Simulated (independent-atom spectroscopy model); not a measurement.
## X-ray reflectivity of HfN / SiC

Calculated: specular X-ray reflectivity by Parratt recursion with Névot-Croce roughness and Henke factors; no beam divergence or background; θ is the grazing angle of incidence, not 2θ. Photon energy 8047.8 eV; layers from the top.

```
layer  density (g/cm³)  thickness (nm)  roughness of its top (nm)
  HfN            12.67            11.4                       0.64
  SiC             3.21       substrate                       0.88
```

```
θ (°)  log₁₀ R
  0.1    -0.02
 0.15    -0.02
  0.2    -0.03
 0.25    -0.04
  0.3    -0.07
 0.35    -0.10
  0.4    -0.16
 0.45    -0.29
  0.5    -0.60
 0.55    -1.27
  0.6    -2.07
 0.65    -1.69
  0.7    -1.59
 0.75    -1.73
  0.8    -2.06
 0.85    -2.60
  0.9    -3.09
 0.95    -2.83
    1    -2.65
 1.05    -2.65
  1.1    -2.80
 1.15    -3.10
  1.2    -3.53
 1.25    -3.84
  1.3    -3.72
 1.35    -3.59
  1.4    -3.58
 1.45    -3.69
  1.5    -3.92
 1.55    -4.23
  1.6    -4.50
 1.65    -4.55
  1.7    -4.49
 1.75    -4.48
  1.8    -4.56
 1.85    -4.72
  1.9    -4.94
 1.95    -5.18
    2    -5.32
 2.05    -5.36
  2.1    -5.38
 2.15    -5.44
  2.2    -5.56
 2.25    -5.73
  2.3    -5.92
 2.35    -6.09
  2.4    -6.20
 2.45    -6.27
  2.5    -6.35
 2.55    -6.46
```

The reflectivity stays below one half from 0.5° on. Away from its ends the grid shows 4 minima deeper than 0.02 in log₁₀ R, and log₁₀ R is -6.5 at 2.55°.
